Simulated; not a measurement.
# I started on a F site in cubic perovskite KZnF3, 40 atoms, charge −1

The calculation used DFT, PBEsol, PAW, plane waves.

Command:

```sh
dft run in.yaml --threads 2 --pin off --max-ram 30400MiB --runs-dir r --events-out ev --progress --plain --backend cuda --devices 0, --max-vram 18GiB
```

The input less its lattice and atoms (starting moments on atoms near the defect: 1 μB in all):

```yaml
crystal:
  symmetry: { detect: false }
kpoints:
  mp_grid: { grid: [1, 1, 1], shift: [0.25, 0.25, 0.25] }
hamiltonian:
  xc: pbesol
total_charge: -1
magnetization:
  spin_polarized: true
scf:
  occupations: { method: fermi_dirac, width: 0.01 }
relax:
  f_tol: 0.03
  max_steps: 80
  escape_saddle: false
  adjacent_minimum: "off"
output:
  forces: true
  eigenvalues: true
  populations: true
  charged_corrections: { epsilon: 8 }
  write_density: true
  write_potential: true
  elf: true
  volumetric_format: npy
```

Start:

```
K Zn F I
1.0
     8.10453    0.00000    0.00000
     0.00000    8.10453    0.00000
     0.00000    0.00000    8.10453
K Zn F I
8 8 23 1
Direct
  0.00220 0.99390 0.00044
  0.99991 0.00005 0.49929
  0.99820 0.50306 0.00092
  0.99812 0.49948 0.49786
  0.49936 0.00039 0.99663
  0.50204 0.99918 0.49923
  0.50270 0.50197 0.99848
  0.49918 0.49707 0.50041
  0.25444 0.25001 0.25156
  0.24783 0.24843 0.75143
  0.25267 0.75140 0.24875
  0.25422 0.75044 0.75273
  0.74981 0.25145 0.25262
  0.75101 0.24850 0.74973
  0.74974 0.74786 0.24731
  0.74945 0.75128 0.74873
  0.25075 0.25354 0.00289
  0.24424 0.75338 0.99758
  0.24955 0.75044 0.49875
  0.74859 0.25150 0.00042
  0.74956 0.24887 0.49856
  0.75140 0.74837 0.99860
  0.74631 0.75187 0.50116
  0.99712 0.25171 0.25081
  0.00044 0.25029 0.75039
  0.00472 0.74809 0.25100
  0.99624 0.74979 0.75131
  0.50079 0.24793 0.25312
  0.49973 0.25101 0.75274
  0.49627 0.75253 0.24795
  0.49736 0.75499 0.75287
  0.24587 0.99228 0.25301
  0.24961 0.99905 0.75009
  0.25198 0.49857 0.25082
  0.24804 0.49627 0.74953
  0.74536 0.99946 0.24874
  0.74771 0.00342 0.74905
  0.74972 0.49963 0.24967
  0.75067 0.50014 0.74469
  0.25248 0.25263 0.49702
```

Steps:

| step | energy less the first (eV) | largest force component (eV/Å) |
| --- | --- | --- |
| start | 0.000 | 11.759 |
| 1 | -3.227 | 2.969 |
| 2 | -4.076 | 0.287 |
| 3 | -4.176 | 0.298 |
| 4 | -4.305 | 0.355 |
| 5 | -4.629 | 0.244 |
| 6 | -4.833 | 0.084 |
| 7 | -4.843 | 0.044 |
| 8 | -4.846 | 0.014 |

A structure on the way, about -4.30 eV from the start:

```xyz
40
Lattice="8.1045 0.0000 0.0000 0.0000 8.1045 0.0000 0.0000 0.0000 8.1045" Properties=species:S:1:pos:R:3 pbc="T T T"
K     8.0664    8.0616    8.1000
K     7.7741    7.7744    4.0642
K     0.0227    4.0870    8.1004
K     7.8695    4.3022    4.0639
K     4.1101    8.0856    8.1008
K     4.2399    7.9589    4.0638
K     4.0900    4.0875    8.0985
K     4.1364    4.1759    4.0632
Zn    2.0980    2.0323    1.7584
Zn    2.0985    2.0233    6.3297
Zn    2.0035    6.1063    1.9960
Zn    1.9992    6.1063    6.1032
Zn    6.1285    2.0182    1.9941
Zn    6.1224    2.0180    6.1061
Zn    6.0450    6.0613    1.9893
Zn    6.0406    6.0573    6.1351
F     2.2233    2.3128    8.0939
F     1.9824    5.9898    0.0034
F     2.0171    6.2172    4.0502
F     6.0083    2.0179    8.1012
F     6.2100    2.0156    4.0600
F     6.0780    6.0738    0.0078
F     5.9863    6.0248    4.0531
F     8.1027    2.0383    1.6338
F     8.0952    2.0144    6.4419
F     8.0647    6.0651    2.1335
F     8.0659    6.0708    5.9686
F     4.1305    1.9899    1.9136
F     4.1283    1.9993    6.1733
F     4.0532    6.1193    2.1334
F     4.0524    6.0871    5.9775
F     2.0435    8.0916    1.6423
F     2.0559    8.0795    6.4358
F     2.0878    4.1198    1.9266
F     2.0620    4.1185    6.1746
F     6.0951    8.0793    2.1330
F     6.0747    8.0657    5.9838
F     6.0577    4.0528    2.1397
F     6.0724    4.0552    5.9869
I     1.6933    1.8557    4.0398
```

End:

```xyz
40
Lattice="8.1045 0.0000 0.0000 0.0000 8.1045 0.0000 0.0000 0.0000 8.1045" Properties=species:S:1:pos:R:3 pbc="T T T"
K     8.0183    8.0214    8.1028
K     7.6264    7.6427    4.0482
K     8.0913    4.1547    0.0016
K     8.0479    4.2092    4.0515
K     4.1863    8.0654    0.0006
K     4.2683    7.9714    4.0514
K     4.2548    4.1886    8.1035
K     4.0220    4.0114    4.0541
Zn    2.0867    2.1005    1.7357
Zn    2.0808    2.0940    6.3675
Zn    2.0234    6.1498    1.9949
Zn    2.0215    6.1503    6.1056
Zn    6.1437    2.0097    1.9964
Zn    6.1441    2.0083    6.1054
Zn    6.0423    6.0195    1.9991
Zn    6.0407    6.0183    6.1037
F     2.2850    2.7798    8.1026
F     2.0181    5.7844    8.1019
F     2.0019    6.3693    4.0498
F     5.8385    1.9746    8.1023
F     6.2745    1.9832    4.0516
F     6.1019    6.0959    8.1033
F     5.9180    5.8732    4.0521
F     8.0939    2.0464    1.5335
F     8.0957    2.0564    6.5757
F     8.0724    6.1004    2.0385
F     8.0712    6.0985    6.0609
F     4.1227    2.0598    2.0940
F     4.1170    2.0558    6.0155
F     4.0497    6.0908    2.0101
F     4.0477    6.0906    6.0926
F     2.0838    0.0083    1.4622
F     2.0882    0.0109    6.6470
F     1.9990    4.1544    2.2815
F     1.9996    4.1500    5.8233
F     6.0565    8.0598    2.0530
F     6.0590    8.0596    6.0473
F     6.1338    4.0339    1.9998
F     6.1265    4.0321    6.1034
I     1.6369    1.5182    4.0505
```

The calculation finished and met its thresholds.

Time: 18 s of wall time on one NVIDIA H100 with 2 processor threads, on a host shared with other runs; peak host memory 1.3 GiB.

How much energy did the relaxation gain, and which atom moved most?

4.85 eV in 8 steps, from a start with small random displacements (the gain also holds any tilting of the ideal host); atom 17 (F) moved 0.77 Å, the median atom 0.13 Å (drift of the whole cell removed).

The moment started at 1 μB and ended at 1.0 μB; no other spin state is shown. The one k point has no symmetry partners, which can distort the end along one axis.
